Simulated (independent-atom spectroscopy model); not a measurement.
Calculated thin-foil intensities (RBEB ionisation, xraylib yields and rates) for an ideal detector. Only a fixed set of main lines is modelled (Kα, Kβ; from Sc Lℓ, Lη, Lα, Lβ1-4,6,15, Lγ1-3; from Gd Mα and Mβ, which are rough), and Siegbahn partners within 80 eV are merged at their weighted mean. Lines under 0.5 % are left out. Conditions: 200 keV beam, spectrum up to 10 keV.

Q: Which composition gives this spectrum?

| energy (keV) | relative intensity |
| --- | --- |
| 0.525 | 100.0 |
| 1.041 | 15.3 |
| 1.740 | 55.8 |
| 1.836 | 1.5 |
| 3.690 | 43.6 |
| 4.013 | 5.5 |

In this model the signal per atom, relative to the largest, is 0.509 for the peak at 0.525, 0.702 for the peak at 1.041, 0.853 for the peak at 1.740, 1.00 for the peak at 3.690.

A. Na₂Ca₂Si₃O₉
B. Na₂Ca₂Si₃O₇
C. NaCaSiO₄
D. NaCa₂Si₃O₉

A: D. Assignments: 0.525 O Kα1,2, 1.041 Na Kα1,2, 1.740 Si Kα1,2, 1.836 Si Kβ1,3, 3.690 Ca Kα1,2, 4.013 Ca Kβ1,3. Intensity over signal per atom gives O 100.0/0.509 ≈ 200, Na 15.3/0.702 ≈ 22, Si 55.8/0.853 ≈ 65, Ca 43.6/1.00 ≈ 44, in the ratio 9 : 1 : 3 : 2.
